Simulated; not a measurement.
MnBr₂:
```cif
data_Br2Mn
_chemical_formula_sum 'Mn1 Br2'
_space_group_name_H-M_alt 'P 1'
_space_group_IT_number 1
_cell_length_a 3.86918
_cell_length_b 3.86918
_cell_length_c 6.52140
_cell_angle_alpha 90.000
_cell_angle_beta 90.000
_cell_angle_gamma 120.000
loop_
_space_group_symop_operation_xyz
  'x, y, z'
loop_
_atom_site_label
_atom_site_type_symbol
_atom_site_fract_x
_atom_site_fract_y
_atom_site_fract_z
_atom_site_occupancy
Mn1 Mn 0.00000 0.00000 0.00000 1
Br1 Br 0.33333 0.66667 0.23125 1
Br2 Br 0.66667 0.33333 0.76875 1
```
The run started spin-polarised and ended ferromagnetic.

Relaxed with r²SCAN.

Question: Which orbitals make up the states near the band edges in r²SCAN in a plane-wave PAW code?

Answer: Top 1 eV of the valence band: Br 4p 62 %, Mn 3d 37 %. Bottom 1 eV of the conduction band: Mn 3d 94 %. Projections are on Löwdin-orthogonalised atomic valence shells; empty p or d shells of many metals are not among them.

Question: Tabulate the density of states.

Answer: States/eV per cell of 3 atoms, in 0.25 eV bins, energy from the valence-band maximum.

| E (eV) | total | Br 4p | Mn 3d | Mn 4s |
|---|---|---|---|---|
| -5.14 | 0.00 | 0.00 | 0.00 | 0.00 |
| -4.89 | 0.59 | 0.40 | 0.08 | 0.10 |
| -4.64 | 1.47 | 1.00 | 0.21 | 0.23 |
| -4.39 | 2.24 | 1.57 | 0.28 | 0.31 |
| -4.14 | 4.36 | 3.24 | 0.76 | 0.26 |
| -3.89 | 3.73 | 2.71 | 0.68 | 0.23 |
| -3.64 | 6.16 | 3.68 | 2.31 | 0.07 |
| -3.39 | 4.47 | 2.60 | 1.76 | 0.02 |
| -3.14 | 2.00 | 1.30 | 0.64 | 0.03 |
| -2.89 | 3.28 | 2.14 | 1.06 | 0.03 |
| -2.64 | 4.65 | 3.12 | 1.45 | 0.02 |
| -2.39 | 8.12 | 4.12 | 3.82 | 0.09 |
| -2.14 | 6.76 | 4.42 | 2.24 | 0.03 |
| -1.89 | 6.04 | 4.11 | 1.84 | 0.02 |
| -1.64 | 3.67 | 2.87 | 0.75 | 0.00 |
| -1.39 | 2.31 | 2.06 | 0.22 | 0.00 |
| -1.14 | 0.13 | 0.13 | 0.00 | 0.00 |
| -0.89 | 0.06 | 0.03 | 0.03 | 0.00 |
| -0.64 | 1.84 | 1.06 | 0.76 | 0.00 |
| -0.39 | 3.94 | 2.43 | 1.46 | 0.00 |
| -0.14 | 2.16 | 1.41 | 0.73 | 0.00 |
| 0.11 | 0.00 | 0.00 | 0.00 | 0.00 |
| 0.36 | 0.00 | 0.00 | 0.00 | 0.00 |
| 0.61 | 0.00 | 0.00 | 0.00 | 0.00 |
| 0.86 | 0.00 | 0.00 | 0.00 | 0.00 |
| 1.11 | 0.00 | 0.00 | 0.00 | 0.00 |
| 1.36 | 0.00 | 0.00 | 0.00 | 0.00 |
| 1.61 | 0.00 | 0.00 | 0.00 | 0.00 |
| 1.86 | 0.00 | 0.00 | 0.00 | 0.00 |
| 2.11 | 0.00 | 0.00 | 0.00 | 0.00 |
| 2.36 | 0.00 | 0.00 | 0.00 | 0.00 |
| 2.61 | 0.46 | 0.01 | 0.40 | 0.01 |
| 2.86 | 1.80 | 0.04 | 1.62 | 0.02 |
| 3.11 | 2.61 | 0.05 | 2.42 | 0.01 |
| 3.36 | 3.30 | 0.10 | 3.10 | 0.01 |
| 3.61 | 3.92 | 0.07 | 3.75 | 0.03 |
| 3.86 | 4.27 | 0.52 | 3.55 | 0.02 |
| 4.11 | 3.62 | 0.43 | 3.03 | 0.03 |
| 4.36 | 0.16 | 0.02 | 0.08 | 0.04 |
| 4.61 | 0.37 | 0.07 | 0.00 | 0.22 |
| 4.86 | 0.83 | 0.17 | 0.00 | 0.47 |
| 5.11 | 1.38 | 0.30 | 0.00 | 0.79 |
| 5.36 | 1.36 | 0.31 | 0.00 | 0.79 |
| 5.61 | 0.22 | 0.03 | 0.00 | 0.08 |
| 5.86 | 0.31 | 0.03 | 0.00 | 0.10 |
| 6.11 | 1.18 | 0.09 | 0.01 | 0.29 |
| 6.36 | 1.88 | 0.15 | 0.02 | 0.44 |
| 6.61 | 2.22 | 0.19 | 0.02 | 0.60 |
| 6.86 | 2.11 | 0.18 | 0.02 | 0.54 |
| 7.11 | 1.55 | 0.08 | 0.02 | 0.24 |
| 7.36 | 1.37 | 0.04 | 0.01 | 0.09 |

Space group P-3m1 (CdI2 type). The workflow started from a Materials Project entry (that database holds measured and hypothetical structures alike); the Crystallography Open Database files this formula in space group No. 164, but the cells were not matched. Whether it is the stable phase at ambient conditions was not checked. Symmetry was held in the r²SCAN relaxation; whether a distortion lowers the energy is not shown. The final state is ferromagnetic, chosen from 5 collinear starts compared on coarse meshes (ties went to the first, and starts can fall back to one state), not a proven ground state: the antiferromagnetic starts came out marginally lower in energy, with gaps on those meshes of up to 2.93 eV against 2.65 eV for the ferromagnet. Other orbital occupations within this spin state were not tried. No Hubbard U is applied. A crystal of weakly bound layers computed without a dispersion correction: the cell and the soft elastic constants depend strongly on that. Spin–orbit coupling is left out wherever it is not named.

Potentials: the later of the program's two PAW sets.
